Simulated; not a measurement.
Input:

LiMgBN2:
```xyz
5
Lattice="-1.9042 1.9042 4.4458 1.9042 -1.9042 4.4458 1.9042 1.9042 -4.4458" Properties=species:S:1:pos:R:3 pbc="T T T"
Li     1.9042     0.0000     2.2229
Mg     0.0000     1.9042     2.2229
B      0.0000     0.0000     4.4458
N      0.0000     0.0000     5.7905
N      0.0000     0.0000     3.1011
```

This is the PBE-relaxed structure.

### Question
All from plane-wave PAW PBE, unless another level is named. Estimate the band gap.

### Answer
2.62 eV (indirect).

### Question
Give the formation energy from the elements (no fitted shifts).

### Answer
-0.92 eV/atom.

### Question
What about the weight of the conduction-edge state by species (Voronoi cells)?

### Answer
B 35 %, N 26 %, Mg 24 %, Li 15 %.

### Question
What about the weight of the valence-edge state by species (Voronoi cells)?

### Answer
N 85 %, B 5 %, Li 5 %, Mg 5 %.

### Question
What about the valence-band maximum?

### Answer
at M.

### Question
Predict the conduction-band minimum.

### Answer
at Γ.

Space group I-4m2. The workflow started from a Materials Project entry (that database holds measured and hypothetical structures alike); the Crystallography Open Database copy checked does not list it. With Li and Mg taken as one species the cell has the higher symmetry I4/mmm, so it may be an ordered model of a mixed-site phase. Its standing as an ambient phase is unchecked. The cell was relaxed with PBE under the symmetry of its start; whether a distortion lowers the energy is not shown. The references are the lowest solids computed at this level, not always the standard phases (solids in place of the gases).

Potentials: the later of the program's two PAW sets.
